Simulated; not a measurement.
A starting guess for SiGe:

```xyz
4
Lattice="3.9205 0.0000 0.0000 0.0000 3.9205 0.0000 0.0000 0.0000 5.5445" Properties=species:S:1:pos:R:3 pbc="T T T"
Si     2.9404     0.0000     4.8656
Si     0.9801     0.0000     0.6789
Ge     0.9801     1.9603     2.0650
Ge     2.9404     1.9603     3.4795
```

Task: What pressure and largest force component does the unnamed program at the PBEsol level (PAW) find here?

Result: 0.0 GPa and 0.28 eV/Å.

Task: Cell and atoms are relaxed under the start's symmetry. What changes?

Result: The volume shrinks by 0.1 % and the energy changes by -2 meV/atom; space group Pmma. Structure at the end of this first relaxation, on a coarse k-mesh:
```xyz
4
Lattice="3.9225 0.0000 0.0000 0.0000 3.9285 0.0000 0.0000 0.0000 5.5270" Properties=species:S:1:pos:R:3 pbc="T T T"
Si     2.9419     0.0000     4.8651
Si     0.9806     0.0000     0.6619
Ge     0.9806     1.9643     2.0399
Ge     2.9419     1.9643     3.4871
```

The start of the workflow was typed in or built on a structure type; neither database checked (COD, Materials Project) lists it. Its standing as an ambient phase is unchecked. The cell was relaxed with PBEsol under the symmetry of its start; whether a distortion lowers the energy is not shown.

Potentials: the earlier of the program's two PAW sets. The files were generated under PBE; for other functionals the program regenerates the frozen cores, and for LDA and PBEsol the local potential too.
